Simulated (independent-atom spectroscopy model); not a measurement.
# X-ray reflectivity of SiC / Co / V / TiO₂ / Si

Calculated: specular X-ray reflectivity by Parratt recursion with Névot-Croce roughness and Henke factors; no beam divergence or background; θ is the grazing angle of incidence, not 2θ. Photon energy 17479.3 eV; layers from the top.

| layer | density (g/cm³) | thickness (nm) | roughness of its top (nm) |
| --- | --- | --- | --- |
| SiC | 2.85 | 44.6 | 0.93 |
| Co | 8.7 | 40.3 | 0.45 |
| V | 5.89 | 5.95 | 0.94 |
| TiO₂ | 4.13 | 6.04 | 0.84 |
| Si | 2.33 | substrate | 0.47 |

```tsv
θ (°)	log₁₀ R
0.06	0.00
0.07	0.00
0.08	0.00
0.09	0.00
0.1	-0.01
0.11	-0.01
0.12	-0.25
0.13	-0.04
0.14	-0.11
0.15	-0.05
0.16	-0.08
0.17	-0.11
0.18	-0.10
0.19	-0.30
0.2	-0.83
0.21	-0.87
0.22	-1.05
0.23	-1.34
0.24	-1.93
0.25	-1.45
0.26	-1.48
0.27	-2.16
0.28	-2.35
0.29	-1.95
0.3	-1.78
0.31	-2.31
0.32	-3.36
0.33	-2.30
0.34	-1.91
0.35	-2.61
0.36	-4.10
0.37	-2.51
0.38	-2.17
0.39	-2.86
0.4	-3.54
0.41	-2.87
0.42	-2.56
0.43	-2.94
0.44	-3.32
0.45	-3.34
0.46	-3.09
0.47	-2.99
0.48	-3.15
0.49	-3.69
0.5	-3.70
0.51	-3.15
0.52	-3.15
0.53	-3.79
0.54	-4.07
0.55	-3.44
```

The reflectivity stays below one half from 0.19° on. Away from its ends the grid shows 10 minima deeper than 0.02 in log₁₀ R, and log₁₀ R is -3.4 at 0.55°. Above the critical angle this step would barely resolve the fastest fringes.
